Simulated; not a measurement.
PrH₂Ir: competing structures

Computed with DFT PBE, scalar-relativistic, plane waves, PAW, and for the lanthanide a 4f-in-core norm-conserving potential. All cells share a 660 eV cutoff and Γ-centred k meshes spaced at most about 0.3 Å⁻¹ (about 0.25 or finer for metals, 2π included). Spin is collinear in cells that carry moments; the others ran without spin or lost their moments.

The zero of energy is the elements' standard structures at the same level (H₂ as a molecule); no fitted shifts are applied.

All energies are static (0 K, no zero-point motion). Larger cells and other orderings weren't all tried, so the list isn't exhaustive. These runs have no spin–orbit coupling, which can matter for Ir. With hydrogen, zero-point motion can shift formation energies by some tens of meV/atom. Another magnetic order may lie lower.

Invented guesses were relaxed alike, and ends that match in structure, energy and magnetic state were merged. ΔE counts from the first row. The ends were matched against large subsets of the Crystallography Open Database and the Materials Project, so a missing match doesn't prove that a structure is unreported.

| # | reached from | type and space group | atoms | Å³/atom | coordination | ΔE (meV/atom) | gap on mesh (eV) | moments | in databases |
| --- | --- | --- | --- | --- | --- | --- | --- | --- | --- |
| 1 | NaCeS2 type (P4/mmm) | P4/mmm (No. 123) | 4 | 12.0 | Pr 6, Ir 6 | 0 | 0.00 | none | no match |
| 2 | random cell | P4/mmm (No. 123) | 4 | 16.9 | Pr 2, Ir 2 | 287 | 0.00 | none | no match |
| 3 | random cell | Cmmm (No. 65) | 4 | 14.1 | Pr 12 from 3.4 Å, Ir 6 | 367 | 0.00 | none | no match |
| 4 | BeCo2Si type (P4/mmm) | P4/mmm (No. 123) | 4 | 12.6 | Pr 8, Ir 8 | 620 | 0.00 | none | no match |
| 5 | random cell | P6/mmm (No. 191) | 4 | 18.0 | Pr 6, Ir 12 from 3.6 Å | 706 | 0.00 | parallel, 0.9 μB | no match |

The lowest: Space group P4/mmm (No. 123), tetragonal, a = 3.213 Å, c = 4.640 Å. Pr is surrounded by 6 H at 2.27–2.32 Å, 4 Pr at 3.21 Å and 8 Ir at 3.25 Å; H on its first site is surrounded by 4 Pr at 2.27 Å and 2 Ir at 2.32 Å; around H on its second site lie 4 Ir at 2.27 Å and 2 Pr at 2.32 Å; Ir is surrounded by 6 H at 2.27–2.32 Å, 4 Ir at 3.21 Å and 8 Pr at 3.25 Å. Its energy over the elements is −0.03 eV/atom. Whether it is stable depends on the other phases of the system, which aren't compared here. An observed structure of this formula, if there is one, may be missing.

```cif
data_structure
_symmetry_space_group_name_H-M 'P 1'
_symmetry_Int_Tables_number 1
_cell_length_a 3.2131
_cell_length_b 3.2131
_cell_length_c 4.6400
_cell_angle_alpha 90.000
_cell_angle_beta 90.000
_cell_angle_gamma 90.000
_cell_volume 47.90
loop_
_atom_site_label
_atom_site_type_symbol
_atom_site_fract_x
_atom_site_fract_y
_atom_site_fract_z
_atom_site_occupancy
Pr1 Pr 0.50000 0.50000 0.50000 1
H1 H 0.00000 0.00000 0.50000 1
H2 H 0.50000 0.50000 0.00000 1
Ir1 Ir 0.00000 0.00000 0.00000 1
```

The second: Space group P4/mmm (No. 123), tetragonal, a = 4.105 Å, c = 4.006 Å. Pr is surrounded by 2 H at 2.00 Å and 4 Ir at 2.90 Å; H on its first site has 2 Pr at 2.00 Å; H on its second site has 2 Ir at 2.00 Å; Ir is surrounded by 2 H at 2.00 Å and 4 Pr at 2.90 Å. Counting H atoms around Ir and Pr, the first has Pr 6, Ir 6 and the second has Pr 2, Ir 2. Cells relaxed within their symmetry can be saddle points.

```
Pr H Ir
1.0
     4.10512    0.00000    0.00000
     0.00000    4.10512    0.00000
     0.00000    0.00000    4.00629
Pr H Ir
1 2 1
Direct
  0.00000 0.00000 0.00000
  0.00000 0.00000 0.50000
  0.50000 0.50000 0.50000
  0.50000 0.50000 0.00000
```

Some structure types and database cells were kept out of the candidates from the start, so a known form may be missing.

The lanthanide is trivalent by construction, without f bands, f moments or other valences. The reference runs of the other elements, and any phases without the lanthanide, used 420 eV, which shifts energies against them by under 10 meV/atom. The lanthanide's reference is the lowest of its hcp, dhcp and fcc cells.
